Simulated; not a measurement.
SiO₂:
Space group P4₁2₁2 (No. 92); a = b = 5.028 Å, c = 7.010 Å, α = β = γ = 90.00°

```json
[
 {"atom": "Si", "site": "4a", "symmetry": "..2", "x": "0.2981", "y": "0.2981", "z": "0.0000"},
 {"atom": "O", "site": "8b", "symmetry": "1", "x": "0.2396", "y": "0.1020", "z": "0.1784"}
]
```

Relaxed with PBEsol.

**Question.** Give the optical modes at the zone centre with their infrared activity from DFPT, plane-wave PAW PBEsol.

**Answer.** Transverse frequencies, without the LO–TO term; a row sums one degenerate level.

```csv
ω (cm⁻¹),degeneracy,IR ((D/Å)²/amu),activity,symmetry
38,1,0.00,IR-inactive,B1
111,1,0.00,IR-inactive,B1
138,2,0.25,IR,E
215,1,0.00,IR-inactive,A1
255,2,0.16,IR,E
268,1,0.00,IR-inactive,B2
279,1,1.73,IR,A2
344,1,0.00,IR-inactive,A1
358,1,0.00,IR-inactive,B1
361,2,3.71,IR,E
392,1,0.00,IR-inactive,A1
414,1,0.00,IR-inactive,B2
440,2,28.98,IR,E
463,1,11.63,IR,A2
594,2,3.60,IR,E
764,1,0.00,IR-inactive,B1
765,1,0.00,IR-inactive,B2
766,1,6.89,IR,A2
772,2,0.04,IR,E
1058,1,0.00,IR-inactive,A1
1061,2,119.91,IR,E
1062,1,0.00,IR-inactive,B1
1064,1,57.13,IR,A2
1111,1,0.00,IR-inactive,B2
1177,2,1.94,IR,E
```

**Question.** How high does the top mode go among those that the LO–TO term moves?

**Answer.** 1219 cm⁻¹ for q along x, 1219 cm⁻¹ for q along y, 1212 cm⁻¹ for q along z.

Space group P4_12_12. The cell was relaxed with PBEsol under the symmetry of its start; phonons on a q-mesh show no instability.

Potentials: the earlier of the program's two PAW sets. The files were generated under PBE; for other functionals the program regenerates the frozen cores, and for LDA and PBEsol the local potential too.
